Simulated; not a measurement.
A starting guess for Sc2C:

```xyz
6
Lattice="4.5765 0.0000 0.0000 0.0000 4.5765 0.0000 0.0000 0.0000 6.9830" Properties=species:S:1:pos:R:3 pbc="T T T"
Sc     0.0000     0.0000     0.0000
Sc     2.2882     2.2882     0.0000
Sc     2.2882     0.0000     1.8854
Sc     0.0000     2.2882     5.0976
C      2.2882     0.0000     4.8881
C      0.0000     2.2882     2.0949
```

**Question.** What pressure and largest force component does plane-wave PAW PBE+D3(BJ) find here?

**Answer.** -12.5 GPa and 4.29 eV/Å.

**Question.** Cell and atoms are relaxed under the start's symmetry. What changes?

**Answer.** The volume shrinks by 41.7 % and the energy changes by -1727 meV/atom; space group P4/nmm. Structure at the end of this first relaxation, on a coarse k-mesh:
```xyz
6
Lattice="3.6364 0.0000 0.0000 0.0000 3.6364 0.0000 0.0000 0.0000 6.4435" Properties=species:S:1:pos:R:3 pbc="T T T"
Sc     0.0000     0.0000     0.0000
Sc     1.8182     1.8182     0.0000
Sc     1.8182     0.0000     2.4295
Sc     0.0000     1.8182     4.0140
C      1.8182     0.0000     4.7241
C      0.0000     1.8182     1.7194
```

A made-up cell: these elements were put on the sites of a structure type; neither database checked (COD, Materials Project) lists it. Its standing as an ambient phase is unchecked. The cell was relaxed with PBE+D3(BJ) under the symmetry of its start; whether a distortion lowers the energy is not shown. No spin polarisation was allowed.

Potentials: the earlier of the program's two PAW sets.
